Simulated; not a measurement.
hypothetical Pt (diamond), conventional cell a = b = c = 5.776 Å, α = β = γ = 90.00°. The calculation uses the primitive cell of 2 atoms, to which meshes and values per cell refer.

Two coordinates are scanned: the volume, and the ratio of the stretch along z (the conventional c axis) to the stretch across it. Atoms keep their fractional coordinates.

The numbers are results of PBE (plane waves to 420 eV, PAW, scalar-relativistic), not measurements. k mesh 14×14×14 (Γ-centred), Fermi-Dirac smearing 0.05 eV. Compression counts positive. With partly filled bands, the response to shear is sensitive to the k mesh, so small differences along c/a are uncertain. Pt is run without spin polarisation. Pt was placed on the diamond prototype; in this space group it isn't among the measured cells at hand, so it is a hypothetical phase, unless it forms under other conditions; the measured ambient cells at hand have space group No. 225. Pt was relaxed with its symmetry unable to fall, and the cubic cell is unstable against the axial stretch: at fixed volume the energy is lower at (c/a)/(c/a)₀ = 0.880 than at 1.000. Hence shortening the c axis gives tension along z, where a stable crystal would give compression. Spin-orbit coupling is left out, though Pt is heavy. The last digit holds for this mesh only.

Changes of σzz (GPa) from the point V/V₀ = 1.000, (c/a)/(c/a)₀ = 1.000 when one coordinate moves alone (two changes are said to add if the coupling is within 5 % of the smaller one, nearly so within 20 %):

```json
[
 {"point": "V/V₀ = 1.000, (c/a)/(c/a)₀ = 0.880", "change": "-4.25"},
 {"point": "V/V₀ = 1.000, (c/a)/(c/a)₀ = 0.920", "change": "-2.69"},
 {"point": "V/V₀ = 1.000, (c/a)/(c/a)₀ = 0.960", "change": "-1.25"},
 {"point": "V/V₀ = 0.960, (c/a)/(c/a)₀ = 1.000", "change": "5.24"},
 {"point": "V/V₀ = 0.973, (c/a)/(c/a)₀ = 1.000", "change": "3.34"},
 {"point": "V/V₀ = 0.987, (c/a)/(c/a)₀ = 1.000", "change": "1.60"},
 {"point": "V/V₀ = 1.013, (c/a)/(c/a)₀ = 1.000", "change": "-1.47"},
 {"point": "V/V₀ = 1.027, (c/a)/(c/a)₀ = 1.000", "change": "-2.81"},
 {"point": "V/V₀ = 1.040, (c/a)/(c/a)₀ = 1.000", "change": "-4.05"},
 {"point": "V/V₀ = 1.000, (c/a)/(c/a)₀ = 1.040", "change": "0.99"},
 {"point": "V/V₀ = 1.000, (c/a)/(c/a)₀ = 1.080", "change": "1.54"},
 {"point": "V/V₀ = 1.000, (c/a)/(c/a)₀ = 1.120", "change": "1.61"}
]
```

Question: Do the two effects add at V/V₀ = 1.040, (c/a)/(c/a)₀ = 1.120? Give the computed change.

Answer: The sum of the single changes is -4.05 + (1.61) = -2.44; the calculation gives -3.05, so the coupling contributes -0.61 (over 20 % of the smaller single change, not additive).

Question: Do the two effects add at V/V₀ = 0.960, (c/a)/(c/a)₀ = 1.080? Give the computed change.

Answer: The sum of the single changes is 5.24 + (1.54) = 6.78; the calculation gives 7.30, so the coupling contributes 0.52 (over 20 % of the smaller single change, not additive).

(A scan under strain: stresses follow from slopes of the energy per volume, elastic moduli from its curvatures.)
